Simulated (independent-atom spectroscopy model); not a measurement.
# X-ray reflectivity of Pt / Ir / Si

Calculated: specular X-ray reflectivity by Parratt recursion with Névot-Croce roughness and Henke factors; no beam divergence or background; θ is the grazing angle of incidence, not 2θ. Photon energy 8047.8 eV; layers from the top.

```tsv
layer	density (g/cm³)	thickness (nm)	roughness of its top (nm)
Pt	19.87	2.75	0.64
Ir	19.32	3.99	0.2
Si	2.33	substrate	0.79
```

(θ (°), log₁₀ R): (0.100, -0.02), (0.150, -0.03), (0.200, -0.04), (0.250, -0.05), (0.300, -0.07), (0.350, -0.10), (0.400, -0.13), (0.450, -0.18), (0.500, -0.24), (0.550, -0.35), (0.600, -0.50), (0.650, -0.72), (0.700, -1.02), (0.750, -1.44), (0.800, -2.00), (0.850, -2.60), (0.900, -2.50), (0.950, -2.25), (1.000, -2.14), (1.050, -2.14), (1.100, -2.21), (1.150, -2.34), (1.200, -2.52), (1.250, -2.77), (1.300, -3.08), (1.350, -3.47), (1.400, -3.90), (1.450, -4.06), (1.500, -3.92), (1.550, -3.79), (1.600, -3.73), (1.650, -3.74), (1.700, -3.81), (1.750, -3.94), (1.800, -4.11), (1.850, -4.33), (1.900, -4.60), (1.950, -4.89), (2.000, -5.14), (2.050, -5.23), (2.100, -5.19), (2.150, -5.13), (2.200, -5.11), (2.250, -5.13), (2.300, -5.19), (2.350, -5.28), (2.400, -5.40), (2.450, -5.54), (2.500, -5.70), (2.550, -5.87), (2.600, -6.04), (2.650, -6.19), (2.700, -6.33), (2.750, -6.46), (2.800, -6.58), (2.850, -6.70), (2.900, -6.84), (2.950, -7.01), (3.000, -7.20), (3.050, -7.42)

The reflectivity stays below one half from 0.55° on. Away from its ends the grid shows 3 minima deeper than 0.02 in log₁₀ R, and log₁₀ R is -7.4 at 3.05°.
